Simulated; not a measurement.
K$_{2}$O:
```xyz
3
Lattice="0.0000 3.1978 3.1978 3.1978 0.0000 3.1978 3.1978 3.1978 0.0000" Properties=species:S:1:pos:R:3 pbc="T T T"
K      4.7966     4.7966     4.7966
K      1.5989     1.5989     1.5989
O      0.0000     0.0000     0.0000
```

Relaxed with HSE06. Special points in fractions of this cell's reciprocal vectors: Γ (0.000, 0.000, 0.000); X (0.500, 0.000, 0.500); U (0.625, 0.250, 0.625); K (0.375, 0.375, 0.750); L (0.500, 0.500, 0.500); W (0.500, 0.250, 0.750).

List the band energies nearest the valence-band maximum at these points for HSE06 in a plane-wave PAW code.

In eV from the valence-band maximum; about four levels below and three above (degenerate sets whole), none deeper than 8.9 eV; points with the same levels are listed once.

```csv
k,below,above
Γ,-0.49 -0.49 -0.49,3.09 7.07 7.07
X,-0.75 0.00 0.00,4.59 7.84 7.91
U,-0.53 -0.14 -0.06,4.75 7.81 8.10
L,-0.47 -0.21 -0.21,5.40 7.69 8.12 8.12
W,-0.35 -0.35 -0.01,4.76 7.81 7.81
```

Space group Fm-3m (anti-fluorite). The cell was relaxed with HSE06 under the symmetry of its start. The hybrid was solved on a coarse mesh, the path and, where they were found, the r²SCAN edge points; its band edges are the extreme levels among these.

Potentials: the later of the program's two PAW sets.
